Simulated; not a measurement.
A run. Input:

Input:
```yaml
crystal:
  lattice:
    - [0.0, 2.7921878536, 2.7921878536]
    - [2.7921878536, 0.0, 2.7921878536]
    - [2.7921878536, 2.7921878536, 0.0]
  atoms:
    - { symbol: Ag, position: [0.0, 0.0, 0.0] }
    - { symbol: Zr, position: [0.5, 0.5, 0.5] }
kpoints:
  mp_grid: { grid: [26, 26, 26] }
hamiltonian:
  xc: pbesol
  pseudopotentials: { paw: { folder: ./paw }, kind: paw }
scf:
  occupations: { method: fermi_dirac, width: 0.1 }
elastic: { mode: relaxed_ion, stencil: two_point, amplitude: 0.005, f_tol: 0.0005 }
```

Output (shortened):

```
Pseudopotential: Ag, paw, valence charge 19
Pseudopotential: Zr, paw, valence charge 12
Functional definition: PBEsol
Crystal: 2 atoms, lattice volume = 43.538 Å³
Basis set: ecut = 420 eV, 869 PW (Γ), exchange–correlation on 54×54×54 points (8 copies of the dense FFT grid, shifted against one another)
Bands: 20, of which v1, the nominal top of the filled ones, is band 16 counted from 1 (15 counted from 0)
Symmetry: 48 space group operations
Space group: Fm-3m (ITA 225), of the structure as read, at distance tolerance 3.5e-5 Å
k-points: 511 of 17576
SCF iter   1: F=—  HF=-11653.485179 eV  |F-HF|=—  |Δ(HF+E_count)|=         —  Δρ=1.94e-1  dr2=2.24e1  ethr=3.10e-3  ⟨swp⟩=4.5  Hψ=40147  notcnv=0
preconditioner: auto → Kerker (q_TF=auto, 2.578 Å⁻¹)
SCF iter   2: F=—  HF=-11650.997229 eV  |F-HF|=—  |Δ(HF+E_count)|=    2.49e0  Δρ=8.27e-2  dr2=4.90e0  ethr=3.10e-3  ⟨swp⟩=2.1  Hψ=24074  notcnv=0
SCF iter   3: F=—  HF=-11650.220505 eV  |F-HF|=—  |Δ(HF+E_count)|=   7.77e-1  Δρ=2.48e-2  dr2=5.64e-1  ethr=3.10e-3  ⟨swp⟩=2.0  Hψ=19213  notcnv=0
SCF iter   4: F=—  HF=-11650.088120 eV  |F-HF|=—  |Δ(HF+E_count)|=   1.32e-1  Δρ=4.62e-3  dr2=1.08e-2  ethr=1.82e-3  ⟨swp⟩=2.0  Hψ=15811  notcnv=0
SCF iter   5: F=—  HF=-11650.086152 eV  |F-HF|=—  |Δ(HF+E_count)|=   1.97e-3  Δρ=7.90e-4  dr2=1.97e-4  ethr=3.48e-5  ⟨swp⟩=2.0  Hψ=12869  notcnv=0
SCF iter   6: F=—  HF=-11650.086176 eV  |F-HF|=—  |Δ(HF+E_count)|=   2.42e-5  Δρ=1.57e-4  dr2=1.07e-5  ethr=6.35e-7  ⟨swp⟩=2.7  Hψ=18163  notcnv=0
SCF iter   7: F=—  HF=-11650.086174 eV  |F-HF|=—  |Δ(HF+E_count)|=   2.49e-6  Δρ=3.81e-5  dr2=7.41e-7  ethr=3.46e-8  ⟨swp⟩=2.1  Hψ=13132  notcnv=0
SCF iter   8: F=—  HF=-11650.086173 eV  |F-HF|=—  |Δ(HF+E_count)|=   4.89e-7  Δρ=8.34e-6  dr2=3.96e-8  ethr=2.39e-9  ⟨swp⟩=2.4  Hψ=14949  notcnv=0
SCF iter  12: F=-11650.086173 eV  HF=-11650.086173 eV  |F-HF|=0.00e0  |Δ(HF+E_count)|=  3.64e-12  Δρ=1.82e-9  dr2=8.61e-16  ethr=1.00e-12  ⟨swp⟩=4.0  Hψ=32261  notcnv=0
SCF 1 converged in 12 iterations: F = -11650.086173 eV  dr2 = 8.61e-16
Crystal: 2 atoms, lattice volume = 43.320 Å³
Symmetry: 16 space group operations
k-points: 1330 of 17576
iter 1 solved again at ethr=1.73e-6 eV; its pass at ethr=3.10e-3 eV (dr2=5.35e-4 eV) is discarded
SCF iter   1: F=—  HF=-11650.085359 eV  |F-HF|=—  |Δ(HF+E_count)|=         —  Δρ=9.83e-4  dr2=6.51e-4  ethr=1.73e-6  ⟨swp⟩=2.2  Hψ=137773  notcnv=0
preconditioner: auto → Kerker (q_TF=auto, 2.580 Å⁻¹)
SCF iter   2: F=—  HF=-11650.085225 eV  |F-HF|=—  |Δ(HF+E_count)|=   1.34e-4  Δρ=3.64e-4  dr2=4.78e-5  ethr=1.73e-6  ⟨swp⟩=2.0  Hψ=35759  notcnv=0
SCF iter   3: F=—  HF=-11650.085214 eV  |F-HF|=—  |Δ(HF+E_count)|=   1.11e-5  Δρ=1.76e-4  dr2=1.42e-5  ethr=1.54e-7  ⟨swp⟩=2.0  Hψ=37995  notcnv=0
SCF iter   4: F=—  HF=-11650.085205 eV  |F-HF|=—  |Δ(HF+E_count)|=   8.39e-6  Δρ=5.33e-5  dr2=1.09e-6  ethr=4.59e-8  ⟨swp⟩=2.2  Hψ=38022  notcnv=0
SCF iter   5: F=—  HF=-11650.085208 eV  |F-HF|=—  |Δ(HF+E_count)|=   2.16e-6  Δρ=1.32e-5  dr2=7.63e-8  ethr=3.52e-9  ⟨swp⟩=2.4  Hψ=43467  notcnv=0
SCF iter   6: F=—  HF=-11650.085208 eV  |F-HF|=—  |Δ(HF+E_count)|=   9.86e-9  Δρ=1.86e-6  dr2=1.56e-9  ethr=2.46e-10  ⟨swp⟩=2.1  Hψ=37045  notcnv=0
SCF iter   7: F=—  HF=-11650.085208 eV  |F-HF|=—  |Δ(HF+E_count)|=  8.00e-11  Δρ=3.56e-7  dr2=5.58e-11  ethr=5.02e-12  ⟨swp⟩=2.5  Hψ=39319  notcnv=0
SCF iter   8: F=—  HF=-11650.085208 eV  |F-HF|=—  |Δ(HF+E_count)|=    0.00e0  Δρ=6.29e-8  dr2=1.43e-12  ethr=1.80e-13 (applied; sched 1.00e-12)  ⟨swp⟩=2.3  Hψ=38833  notcnv=0
SCF iter  10: F=-11650.085208 eV  HF=-11650.085208 eV  |F-HF|=0.00e0  |Δ(HF+E_count)|=  3.64e-12  Δρ=2.96e-9  dr2=3.56e-15  ethr=1.00e-12  ⟨swp⟩=4.0  Hψ=81308  notcnv=0
SCF 2 converged in 10 iterations: F = -11650.085208 eV  dr2 = 3.56e-15
Crystal: 2 atoms, lattice volume = 43.755 Å³
iter 1 solved again at ethr=7.19e-10 eV; its pass at ethr=3.10e-3 eV (dr2=2.23e-7 eV) is discarded
SCF iter   1: F=—  HF=-11650.085749 eV  |F-HF|=—  |Δ(HF+E_count)|=         —  Δρ=4.58e-5  dr2=2.30e-7  ethr=7.19e-10  ⟨swp⟩=2.3  Hψ=132750  notcnv=0
preconditioner: auto → Kerker (q_TF=auto, 2.576 Å⁻¹)
SCF iter   2: F=—  HF=-11650.085750 eV  |F-HF|=—  |Δ(HF+E_count)|=   9.94e-7  Δρ=2.30e-5  dr2=3.41e-8  ethr=7.19e-10  ⟨swp⟩=2.1  Hψ=35204  notcnv=0
SCF iter   3: F=—  HF=-11650.085750 eV  |F-HF|=—  |Δ(HF+E_count)|=   9.73e-8  Δρ=6.63e-6  dr2=5.42e-9  ethr=1.10e-10  ⟨swp⟩=2.8  Hψ=46469  notcnv=0
SCF iter   4: F=—  HF=-11650.085750 eV  |F-HF|=—  |Δ(HF+E_count)|=   7.47e-9  Δρ=1.07e-6  dr2=2.53e-10  ethr=1.75e-11  ⟨swp⟩=2.0  Hψ=32608  notcnv=0
SCF iter   5: F=—  HF=-11650.085750 eV  |F-HF|=—  |Δ(HF+E_count)|=  1.02e-10  Δρ=2.12e-7  dr2=1.35e-11  ethr=8.17e-13 (applied; sched 1.00e-12)  ⟨swp⟩=2.3  Hψ=36828  notcnv=0
SCF iter   6: F=—  HF=-11650.085750 eV  |F-HF|=—  |Δ(HF+E_count)|=    0.00e0  Δρ=2.88e-8  dr2=2.74e-13  ethr=4.37e-14 (applied; sched 1.00e-12)  ⟨swp⟩=2.4  Hψ=40156  notcnv=0
SCF iter   7: F=-11650.085750 eV  HF=-11650.085750 eV  |F-HF|=1.82e-12  |Δ(HF+E_count)|=  1.82e-12  Δρ=1.02e-8  dr2=6.34e-14  ethr=1.00e-12  ⟨swp⟩=4.0  Hψ=83300  notcnv=0
SCF 3 converged in 7 iterations: F = -11650.085750 eV  dr2 = 6.34e-14
Crystal: 2 atoms, lattice volume = 43.537 Å³
Symmetry: 8 space group operations
k-points: 2471 of 17576
iter 1 solved again at ethr=3.08e-7 eV; its pass at ethr=3.10e-3 eV (dr2=9.55e-5 eV) is discarded
SCF iter   1: F=—  HF=-11650.086263 eV  |F-HF|=—  |Δ(HF+E_count)|=         —  Δρ=3.25e-4  dr2=5.43e-5  ethr=3.08e-7  ⟨swp⟩=2.0  Hψ=249930  notcnv=0
preconditioner: auto → Kerker (q_TF=auto, 2.578 Å⁻¹)
SCF iter   2: F=—  HF=-11650.086257 eV  |F-HF|=—  |Δ(HF+E_count)|=   5.77e-6  Δρ=1.88e-4  dr2=1.96e-5  ethr=1.75e-7  ⟨swp⟩=1.0  Hψ=49450  notcnv=0
SCF iter   3: F=—  HF=-11650.086250 eV  |F-HF|=—  |Δ(HF+E_count)|=   6.76e-6  Δρ=2.46e-5  dr2=3.03e-7  ethr=6.31e-8  ⟨swp⟩=2.1  Hψ=61747  notcnv=0
SCF iter   4: F=—  HF=-11650.086245 eV  |F-HF|=—  |Δ(HF+E_count)|=   5.91e-6  Δρ=5.91e-6  dr2=8.07e-9  ethr=9.77e-10  ⟨swp⟩=2.3  Hψ=69986  notcnv=0
SCF iter   5: F=—  HF=-11650.086245 eV  |F-HF|=—  |Δ(HF+E_count)|=  3.55e-10  Δρ=1.63e-6  dr2=9.10e-10  ethr=2.60e-11  ⟨swp⟩=2.2  Hψ=83596  notcnv=0
SCF iter   6: F=—  HF=-11650.086245 eV  |F-HF|=—  |Δ(HF+E_count)|=  7.09e-11  Δρ=7.63e-7  dr2=2.15e-10  ethr=2.94e-12  ⟨swp⟩=2.0  Hψ=84018  notcnv=0
SCF iter   7: F=—  HF=-11650.086245 eV  |F-HF|=—  |Δ(HF+E_count)|=  2.73e-11  Δρ=1.63e-7  dr2=9.11e-12  ethr=6.95e-13 (applied; sched 1.00e-12)  ⟨swp⟩=2.0  Hψ=62355  notcnv=0
SCF iter   8: F=—  HF=-11650.086245 eV  |F-HF|=—  |Δ(HF+E_count)|=  3.64e-12  Δρ=4.35e-8  dr2=7.03e-13  ethr=2.94e-14 (applied; sched 1.00e-12)  ⟨swp⟩=1.5  Hψ=51002  notcnv=0
SCF iter   9: F=-11650.086245 eV  HF=-11650.086245 eV  |F-HF|=3.64e-12  |Δ(HF+E_count)|=  3.64e-12  Δρ=5.94e-9  dr2=1.66e-14  ethr=1.00e-12  ⟨swp⟩=4.0  Hψ=159330  notcnv=0
SCF 4 converged in 9 iterations: F = -11650.086245 eV  dr2 = 1.66e-14
Crystal: 2 atoms, lattice volume = 43.537 Å³
iter 1 solved again at ethr=4.16e-11 eV; its pass at ethr=3.10e-3 eV (dr2=1.29e-8 eV) is discarded
SCF iter   1: F=—  HF=-11650.086244 eV  |F-HF|=—  |Δ(HF+E_count)|=         —  Δρ=2.14e-5  dr2=1.34e-8  ethr=4.16e-11  ⟨swp⟩=2.9  Hψ=268784  notcnv=0
preconditioner: auto → Kerker (q_TF=auto, 2.578 Å⁻¹)
SCF iter   2: F=—  HF=-11650.086245 eV  |F-HF|=—  |Δ(HF+E_count)|=   7.97e-7  Δρ=1.09e-5  dr2=3.39e-9  ethr=4.16e-11  ⟨swp⟩=1.6  Hψ=58031  notcnv=0
SCF iter   3: F=—  HF=-11650.086245 eV  |F-HF|=—  |Δ(HF+E_count)|=   3.06e-8  Δρ=1.47e-6  dr2=5.10e-10  ethr=1.09e-11  ⟨swp⟩=2.7  Hψ=86509  notcnv=0
SCF iter   4: F=—  HF=-11650.086245 eV  |F-HF|=—  |Δ(HF+E_count)|=  1.53e-10  Δρ=5.87e-7  dr2=5.08e-11  ethr=1.65e-12  ⟨swp⟩=2.0  Hψ=66781  notcnv=0
SCF iter   5: F=—  HF=-11650.086245 eV  |F-HF|=—  |Δ(HF+E_count)|=  6.18e-11  Δρ=6.62e-8  dr2=1.39e-12  ethr=1.64e-13 (applied; sched 1.00e-12)  ⟨swp⟩=1.8  Hψ=62041  notcnv=0
SCF iter   6: F=-11650.086245 eV  HF=-11650.086245 eV  |F-HF|=3.64e-12  |Δ(HF+E_count)|=  3.64e-12  Δρ=1.17e-8  dr2=3.19e-14  ethr=1.00e-12  ⟨swp⟩=3.0  Hψ=191592  notcnv=0
SCF 5 converged in 6 iterations: F = -11650.086245 eV  dr2 = 3.19e-14
SCF converged after 12 iterations
Free energy (F): -11650.086173 eV
Harris-Foulkes:  -11650.086173 eV  (|F-HF|=0.00e0)
Internal energy: -11649.987026 eV  (E = F + TS)
E sigma→0 (E₀):  -11650.036600 eV
Entropy (-TS):   -0.099147 eV (-49.574 meV/atom)
Fermi energy:    14.081386 eV
--- Per-component energies (eV) ---
  E_band       = -415.187268
  E_kinetic    = 781.907170
  E_local      = -3286.131188  (includes V_loc(G=0)·N_el)
  E_nonlocal   = 108.771344
  E_hartree    = 1478.668360
  E_xc         = -311.576763
  E_vxc        = -383.098750  (∫ρ·V_xc dr)
  E_paw        = -6796.307304  (= ΣΔE_a)
  E_vpaw       = -593.972902  (= ΣTr[D̂ρ^β])
  E_aug_tail   = 0.000335  (compensation charges beyond the density's cutoff)
  E_ewald      = -3625.807443
  E_core_change = 0.488461  (= ΣΔE_core)
  E_smearing   = -0.099147  (= −TS)
  E_closure    =  0.000000  (closes the sum)
  Σ components = -11650.086173   (vs F -11650.086173, Δ=0.00e0)
  [band-id]    e_kinetic+e_local+e_nonlocal+2·e_hartree+e_vxc+e_vpaw+e_augmentation_tail = -415.187268   (vs E_band -415.187268, Δ=-8.11e-7)
--- Forces (eV/Å), atoms counted from 1 ---
  atom   1  Ag     0.00000000     0.00000000     0.00000000
  atom   2  Zr     0.00000000     0.00000000     0.00000000
  max |Σ_I F_I| component: 0.0 eV/Å
--- Stress (GPa, compression-positive) ---
        0.192950       0.000000       0.000000
        0.000000       0.192950       0.000000
        0.000000       0.000000       0.192950
  P = ⅓ Tr σ = 0.1929 GPa (1.929 kbar)
--- Band table (eV; the first three rows and the last of 511) ---
  k-point 0: bands = ["-78.8155", "-42.2786", "-42.2786", "-42.2786", "-35.3269", "-13.2994", "-13.2994", "-13.2994", "7.5003", "8.0416", "8.0416", "8.3975", "8.3975", "8.3975", "15.5427", "15.5427", "15.5427", "17.0204", "17.0204", "21.7043"]
  k-point 1: bands = ["-78.8155", "-42.2786", "-42.2786", "-42.2786", "-35.3268", "-13.3014", "-13.2999", "-13.2999", "7.5282", "8.0505", "8.0505", "8.3989", "8.4046", "8.4046", "15.5061", "15.5385", "15.5385", "16.9627", "16.9627", "21.7549"]
  k-point 2: bands = ["-78.8155", "-42.2788", "-42.2786", "-42.2786", "-35.3262", "-13.3073", "-13.3013", "-13.3013", "7.6114", "8.0768", "8.0768", "8.4036", "8.4256", "8.4256", "15.3993", "15.5228", "15.5228", "16.8056", "16.8056", "21.6688"]
  k-point 510: bands = ["-78.8154", "-42.2806", "-42.2804", "-42.2802", "-35.3142", "-13.3826", "-13.3745", "-13.3601", "8.3026", "8.4661", "8.6223", "8.6472", "9.1657", "11.1935", "13.6649", "13.8093", "14.0101", "16.6594", "17.5088", "17.6619"]
--- Elastic constants: 2 strain directions × 2 members + reference (group order 48) ---
  dense FFT box of the reference and of every strained cell: 27×27×27
  strains applied: 11, 23; error gains: componentwise 1.00 (the most a stress slope's error grows in a printed constant), spectral 1.73 (1 for all six strains …
  C = ∂σ_k/∂η_j (tension-positive GPa; Voigt order 11 22 33 23 13 12):
       204.298     51.600     51.600      0.000      0.000      0.000
        51.600    204.298     51.600      0.000      0.000      0.000
        51.600     51.600    204.298      0.000      0.000      0.000
         0.000      0.000      0.000    -21.201      0.000      0.000
         0.000      0.000      0.000      0.000    -21.201      0.000
         0.000      0.000      0.000      0.000      0.000    -21.201
  reference stress σ⁰ (GPa):     -0.193     -0.193     -0.193      0.000      0.000      0.000
  C* (energy form; C + prestress term) asymmetry max|C*_kj − C*_jk| = 4.263e-14 GPa — a small one proves nothing (zero by symmetry where the batch's group is …
  moduli (Voigt/Reuss/Hill, GPa): K = 102.50/102.50/102.50   G = 17.82/-43.36/-12.77   E = -39.97   ν = 0.565
  mechanically stable: NO (min eigenvalue of sym C = -21.20 GPa)
  where every solve meets its electron count the energy-path curvature estimates C_jj along a normal strain and C_jj − ¼(σ⁰_aa + σ⁰_bb) along a shear (ab), of …
  strain η (Voigt 11):  stress-route row diagonal C_11 = 204.30 GPa, energy-path curvature d²(F+E_count+ΔE)/dδ²/Ω₀ = 204.28 GPa
         δ    σ_11 (GPa)             F (eV)   n_scf  n_hpsi   n_pw
    -5.000e-3      -1.2347      -11650.0852076      10  597124    877   relax 0 steps, max|allowed force component| 0.0 eV/Å
     5.000e-3       0.8083      -11650.0857504       7  423461    889   relax 0 steps, max|allowed force component| 0.0 eV/Å
  strain η (Voigt 23):  stress-route row diagonal C_44 = -21.20 GPa, energy-path curvature d²(F+E_count+ΔE)/dδ²/Ω₀ = -21.11 GPa
         δ    σ_23 (GPa)             F (eV)   n_scf  n_hpsi   n_pw
    -5.000e-3       0.1060      -11650.0862446       9  901346    881   relax 0 steps, max|allowed force component| 0.0 eV/Å
     5.000e-3      -0.1060      -11650.0862446       6  763696    881   relax 0 steps, max|allowed force component| 0.0 eV/Å
```

Cost: about 5 core-minutes (a rough figure) on shared cores.

The start of the workflow was typed in or built on a structure type; neither database checked (COD, Materials Project) lists it. COD files the formula under space group No. 129, so this cell is another polymorph or a model. Whether it is the stable phase at ambient conditions was not checked. The PBEsol relaxation kept the symmetry of its start. At this level the phase is mechanically unstable. The run is not spin-polarised. Its formation energy is positive at this level, so the cell may be metastable or incomplete. As this level gives no gap, shear constants depend on the k-mesh and smearing (Fermi–Dirac, 0.1 eV here). Spin–orbit coupling is left out wherever it is not named.

Potentials: the earlier of the program's two PAW sets. The files were generated under PBE; for other functionals the program regenerates the frozen cores, and for LDA and PBEsol the local potential too.

The program is a plane-wave DFT code.
